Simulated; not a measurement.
Br (molecular I2 type), relaxed with PBEsol (plane waves, PAW): a = 7.2002 Å, b = 4.0223 Å, c = 8.5323 Å, α = β = γ = 90.00°.

```
Property  Value
--------  -----
gap (eV)   1.20
```

### Question
The same phase is relaxed and computed with r²SCAN in the same code. What are the cell and these values now?

### Answer
a = 7.1054 Å, b = 4.2472 Å, c = 8.7618 Å, α = 90.00°, β = 90.00°, γ = 90.00°.

- gap (eV) = 1.68

Gas or liquid at ambient conditions: Br, molecular I2 type. Weakly bound layers, chains or molecules computed without a dispersion correction, so cells and soft constants are ill determined: Br, molecular I2 type with PBEsol; Br, molecular I2 type with r²SCAN. All cells were relaxed under the symmetry of their starts (and spin orders); stability against distortions was not tested throughout. Spin–orbit coupling is left out wherever it is not named.

Potentials: the later of the program's two PAW sets.

The program is a plane-wave DFT code.
